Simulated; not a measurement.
A starting guess for Ca$_{6}$Sb$_{2}$PN:

```yaml
crystal:
  lattice:
    - [0.00000, 5.25750, 5.25750]
    - [5.25750, 0.00000, 5.25750]
    - [5.25750, 5.25750, 0.00000]
  atoms:
    - { symbol: Ca, position: [0.26923, 0.73077, 0.73077] }
    - { symbol: Ca, position: [0.73077, 0.26923, 0.26923] }
    - { symbol: Ca, position: [0.73077, 0.26923, 0.73077] }
    - { symbol: Ca, position: [0.26923, 0.73077, 0.26923] }
    - { symbol: Ca, position: [0.73077, 0.73077, 0.26923] }
    - { symbol: Ca, position: [0.26923, 0.26923, 0.73077] }
    - { symbol: Sb, position: [0.25000, 0.25000, 0.25000] }
    - { symbol: Sb, position: [0.75000, 0.75000, 0.75000] }
    - { symbol: P, position: [0.00000, 0.00000, 0.00000] }
    - { symbol: N, position: [0.50000, 0.50000, 0.50000] }
```

What pressure and largest force component does PBE in a plane-wave PAW code find here?

-3.2 GPa and 0.67 eV/Å.

Cell and atoms are relaxed under the start's symmetry. What changes?

The volume shrinks by 8.0 % and the energy changes by -37 meV/atom; space group Fm-3m. Structure at the end of this first relaxation, on a coarse k-mesh:
```yaml
crystal:
  lattice:
    - [0.00000, 5.11297, 5.11297]
    - [5.11297, 0.00000, 5.11297]
    - [5.11297, 5.11297, 0.00000]
  atoms:
    - { symbol: Ca, position: [0.26422, 0.73578, 0.73578] }
    - { symbol: Ca, position: [0.73578, 0.26422, 0.26422] }
    - { symbol: Ca, position: [0.73578, 0.26422, 0.73578] }
    - { symbol: Ca, position: [0.26422, 0.73578, 0.26422] }
    - { symbol: Ca, position: [0.73578, 0.73578, 0.26422] }
    - { symbol: Ca, position: [0.26422, 0.26422, 0.73578] }
    - { symbol: Sb, position: [0.25000, 0.25000, 0.25000] }
    - { symbol: Sb, position: [0.75000, 0.75000, 0.75000] }
    - { symbol: P, position: [0.00000, 0.00000, 0.00000] }
    - { symbol: N, position: [0.50000, 0.50000, 0.50000] }
```

The start of the workflow was typed in or built on a structure type; neither database checked (COD, Materials Project) lists it. Its standing as an ambient phase is unchecked. Symmetry was held in the PBE relaxation; its stability against distortions is not shown here. Spin–orbit coupling is left out wherever it is not named.

Potentials: the later of the program's two PAW sets.
